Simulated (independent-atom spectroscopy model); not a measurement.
Angle-resolved photoemission from 0.53 nm Ir on GaAs

Simulated: angle-resolved photoelectron peak ratio of a uniform film on a substrate, with effective attenuation lengths from TPP-2M inelastic mean free paths (nominal band gaps) corrected for elastic scattering by the single-scattering albedo, Dirac-Hartree-Slater cross sections, magic-angle geometry in the dipole approximation. Angles are from the surface normal. Film Ir (19.85 g/cm³) on GaAs (5.32 g/cm³), photon energy 1486.7 eV, peaks Ir 4d5/2 (film) and Ga 2p3/2 (substrate).

Attenuation lengths: 1.09 nm for the film peak in the film, 0.521 nm for the substrate peak in the film and 0.826 nm in the substrate.

The ratio is R = R∞·[1 − exp(−d/(L_f cos θ))]/exp(−d/(L_s cos θ)), with L_f and L_s the first two lengths and R∞ = 1.886 the ratio of the bulk signals, which holds the third.

```
emission angle (°)  film/substrate ratio
                 0                  2.01
                10                  2.07
                20                  2.25
                30                  2.62
                40                  3.35
                45                  3.95
                50                  4.87
                55                  6.35
```
